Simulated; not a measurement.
Molecular dynamics of CsTh2Te6

Computed with an electronic-structure code (plane waves, PAW, 420 eV cutoff): PBEsol, scalar-relativistic, no spin polarisation, Γ-centred 3×3×3 mesh, 0.05 eV Gaussian smearing. The datasets are the program's generated set soft_2.

The chain of runs began from a structure of the Materials Project database, expanded in volume; all values here are this work's own. Such entries can be computed or ordered models and not known phases.

A 1×1×1 supercell of the relaxed crystal (9 atoms) starts from its ideal positions with Maxwell–Boltzmann velocities for 900 K; NVT with a Langevin thermostat, time step 1.5 fs.

```yaml
crystal:
  lattice:
    - [6.0799813632, 0.0, 0.0]
    - [0.0, 2.1983260865, 12.5091946773]
    - [0.0, -2.1983260865, 12.5091946773]
  atoms:
    - { symbol: Cs, position: [0.0, 0.4971672384, 0.4971672384] }
    - { symbol: Te, position: [1.0, 0.2737586503, 0.2737586503] }
    - { symbol: Te, position: [0.5, 0.726256263, 0.726256263] }
    - { symbol: Te, position: [0.7495145434, 0.1124223654, 0.1124223654] }
    - { symbol: Te, position: [0.7489108773, 0.8873152149, 0.8873152149] }
    - { symbol: Te, position: [0.2504854566, 0.1124223654, 0.1124223654] }
    - { symbol: Te, position: [0.2510891227, 0.8873152149, 0.8873152149] }
    - { symbol: Th, position: [0.0, 0.6828335561, 0.6828335561] }
    - { symbol: Th, position: [0.5, 0.3172091414, 0.3172091414] }
basis:
  ecutwfc: 420
  ecutrho_ratio: 4
kpoints:
  mp_grid: { grid: [3, 3, 3] }
hamiltonian:
  xc: pbesol
scf:
  occupations: { method: gaussian, width: 0.05 }
output:
  forces: true
  stress: true
  eigenvalues: true
md:
  timestep: 1.5
  n_steps: 40
  ensemble: nvt_langevin
  temperature: 900
  initial_velocities: maxwell_boltzmann
  seed: 182250
```

Launched as:
```sh
dft run input.yaml --threads 8 --pin off --max-ram 12288MiB --backend cpu --events-out ev --progress --plain --runs-dir out
```

How do temperature, potential energy and pressure develop over the first steps?

Kinetic energy flows into the lattice: the temperature goes from 800 K to a minimum of 467 K at 58.5 fs and stands at 470 K after 60 fs, with the potential energy 73 meV/atom over the start. Starting from the bottom of their wells, the modes swing together and trade kinetic for potential energy, and the thermostat adds or takes energy besides: kinetic plus potential energy has changed by 31 meV/atom at the last step. On so few atoms its random kicks make the temperature jump from step to step. The run is far too short for thermal averages. The temperature counts 3N degrees of freedom, and the pressure holds the kinetic part.

```csv
t (fs),T (K),E_pot − E_pot(0) (meV/atom),P (GPa),rms shift (Å)
0.0,800,0.0,0.37,0.000
3.0,816,0.2,0.40,0.011
6.0,1018,1.2,0.51,0.023
9.0,1215,2.9,0.62,0.035
12.0,1121,5.4,0.62,0.048
15.0,1126,8.5,0.67,0.061
18.0,1120,12.3,0.72,0.073
21.0,944,16.4,0.71,0.085
24.0,1082,20.9,0.82,0.097
27.0,925,26.0,0.81,0.109
30.0,868,31.3,0.85,0.120
33.0,699,36.7,0.84,0.130
36.0,647,41.6,0.85,0.139
39.0,596,46.5,0.85,0.148
42.0,579,51.2,0.87,0.157
45.0,605,56.0,0.90,0.165
48.0,573,60.6,0.90,0.173
51.0,547,64.8,0.88,0.181
54.0,485,68.3,0.83,0.187
57.0,485,71.0,0.78,0.192
60.0,470,73.4,0.74,0.197
```

Positions (Å) and forces (eV/Å) at t = 57.0 fs:

```xyz
9
Lattice="6.080 0.000 0.000 0.000 2.198 12.509 0.000 -2.198 12.509" Properties=species:S:1:pos:R:3:forces:R:3 pbc="T T T"
Cs    0.122    0.065   12.546   -0.270    0.060   -0.561
Te    6.008   -0.058    6.845    0.276    0.222   -0.294
Te    3.161   -0.033   18.264   -0.191    0.106   -1.003
Te    4.438    0.118    2.754    0.169   -0.189    0.395
Te    4.578   -0.027   22.084   -0.461    0.056    0.115
Te    1.241    0.197    2.605    1.187   -0.922    0.026
Te    1.498   -0.094   22.241    0.213    0.278   -0.123
Th    0.176   -0.024   17.077   -1.256    0.753    0.442
Th    2.930   -0.001    7.868    0.332   -0.363    1.003
```

It took roughly 60 core-minutes on a shared host.

Scalar-relativistic only: spin–orbit splittings of the heavy atoms' levels are missing. The cell is a metal with an odd number of electrons, and spin polarisation wasn't tried. The k-mesh is coarse, so small energy differences aren't converged.
